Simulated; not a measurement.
According to PBEsol in a plane-wave PAW code, SiO₂ in the tetragonal phase (P4_12_12; Si on 4a, O on 8b) relaxes to a = 5.028 Å, c = 7.010 Å. Si has 4 nearest neighbours from 1.62 Å (tetrahedral); O has 2 nearest neighbours from 1.62 Å (bent). Against the elements it lies at -2.81 eV/atom, with no fitted shifts.

It is gapped at this level: 5.57 eV (direct). The valence maximum lies at Γ and the conduction minimum at Γ. The screened hybrid HSE06 puts the gap at 7.40 eV. The electron mass is 0.54 mₑ (isotropic). The hole mass is 1.6, 1.9, 1.9 mₑ (principal values).

An equation-of-state fit gives a bulk modulus of 13.2 GPa. The relaxed-ion elastic constants in GPa are C11 = 52.2, C12 = 3.1, C13 = -8.1, C33 = 43.8, C44 = 70.3, C66 = 26.0. The elastic constants imply a Debye temperature near 543 K. Perturbation theory gives ε∞ = 2.28 (xx = yy), 2.27 (zz). Born charges are Si +3.34, O -1.67 e.

Symmetry was held in the PBEsol relaxation. The references are the lowest solids computed at this level, not always the standard phases (solids in place of the gases).

Potentials: the earlier of the program's two PAW sets. The files were generated under PBE; for other functionals the program regenerates the frozen cores, and for LDA and PBEsol the local potential too.
